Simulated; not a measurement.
Li2O (anti-fluorite, space group No. 225) at seven volumes, PBEsol in a plane-wave PAW code, scaled uniformly. One row is withheld.

```
V (Å³/atom)  P (GPa)  gap on the k-mesh (eV)
-----------  -------  ----------------------
7.285           9.38                    5.05
7.525              ?                       ?
7.765           2.67                    4.93
8.005           0.00                    4.88
8.245          -2.31                    4.83
8.486          -4.31                    4.77
8.726          -6.05                    4.72
```

Q: Fit the shown pressures and predict the withheld one.

A: P = (3/2)B₀(x^(7/2) − x^(5/2))[1 + (3/4)(B′ − 4)(x − 1)] with x = (V₀/V)^(2/3). Least squares on the six rows gives V₀ = 8.005 Å³/atom, B₀ = 82.9 GPa, B′ = 3.89. At V = 7.525, x = 1.0421 and P = 5.78 GPa. The run itself gave 5.77 GPa.

Q: Do the same for the gap.

A: A parabola in y = ln(V/V₀) gives E_g = 4.88 + (-1.8)y + (0)y² eV; at y = -0.0618 that is 4.99 eV. The run gave 4.99 eV.

Space group Fm-3m (anti-fluorite). Symmetry was held in the PBEsol relaxation.

Potentials: the later of the program's two PAW sets.
